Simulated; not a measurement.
Is this Hf4Te stable against decomposition?

Computed with an electronic-structure code, DFT PBE, scalar-relativistic, plane waves, PAW. All cells share a 420 eV cutoff and Γ-centred k meshes spaced about 0.3 Å⁻¹ or finer (0.25 for metals, 2π included). No spin polarisation.

The zero of energy is the elements' standard structures at the same level; no fitted shifts are applied.

Temperature and zero-point effects are left out. Weakly bound directions are ill-defined at this level, which has no dispersion term (Hf4Te P4/nmm, Hf3Te2 I4/mmm). These runs have no spin–orbit coupling, which can matter for Hf and Te. The reference form of Te is held partly by dispersion forces, which this level lacks.

The competitors are the elements and 7 reference phases of this chemical system (from databases or known types: Hf2Te, Hf2Te3, Hf3Te2, Hf5Te4, HfTe2, HfTe3, HfTe5), relaxed at the same level; other known phases may be missing.

The candidate was reached from: a cell proposed by chemical analogy.

```
CELL_PARAMETERS angstrom
3.75973 0.00000 0.00000
0.00000 3.75973 0.00000
0.00000 0.00000 17.16618
ATOMIC_POSITIONS crystal
Hf 0.00000 0.50000 0.72762
Hf 0.50000 0.00000 0.64172
Hf 0.50000 0.00000 0.82945
Hf 0.00000 0.50000 0.54953
Hf 0.50000 0.00000 0.45047
Hf 0.50000 0.00000 0.27238
Hf 0.00000 0.50000 0.35828
Hf 0.00000 0.50000 0.17055
Te 0.00000 0.50000 0.90773
Te 0.50000 0.00000 0.09227
```

The lowest competing mixture at this composition:

| phase | space group | source | share of atoms | ΔE_f (eV/atom) |
| --- | --- | --- | --- | --- |
| Hf | - | element | 0.5000 | -0.0012 |
| Hf3Te2 | I4/mmm (No. 139) | Materials Project | 0.5000 | -0.601 |

The lowest database cell of Hf (-0.0012) lies slightly below the reference, hence the non-zero entry.

Question: What are the hull's energy here, the candidate's formation energy and its margin?

Answer: The hull lies at -0.301 eV/atom, the weighted sum of the last column. The candidate has -0.223 eV/atom, which is 78 meV/atom above it. The candidate matches no cell in the subsets of the Crystallography Open Database and the Materials Project at hand. It is metastable at best. Phonons aren't part of this comparison.
